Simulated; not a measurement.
According to DFT-PBE with PAW potentials, ZrIr$_{3}$ in the Cu3Au type structure (Pm-3m) relaxes to a = 3.977 Å. Ir has 12 nearest neighbours from 2.81 Å (cuboctahedral). Its formation energy from the elements is -0.74 eV/atom, with no fitted shifts.

Electronic character: metallic (no gap). Gap from PBE with spin–orbit coupling: none (metallic).

The bulk modulus is 269 GPa. The relaxed-ion elastic constants in GPa are C11 = 405, C12 = 202, C44 = 200. The elastic constants imply a Debye temperature near 388 K. The highest mode at Γ lies at 200 cm⁻¹. Bader charges are Zr +1.75, Ir -0.58 e.

The first step of the workflow began from a Materials Project structure, measured or hypothetical; the Crystallography Open Database files this formula in space group No. 221, but the cells were not matched. Its standing as an ambient phase is unchecked. Symmetry was held in the PBE relaxation; of distortions, only those at the zone centre were tested. The run is not spin-polarised. As this level gives no gap, shear constants depend on the k-mesh and smearing (Fermi–Dirac, 0.1 eV here). As this level gives no gap, phonon frequencies hold no LO–TO term and depend on the k-mesh and smearing (Fermi–Dirac, 0.1 eV here). The references are the lowest solids computed at this level, not always the standard phases. Spin–orbit coupling is left out wherever it is not named.

Potentials: the later of the program's two PAW sets.
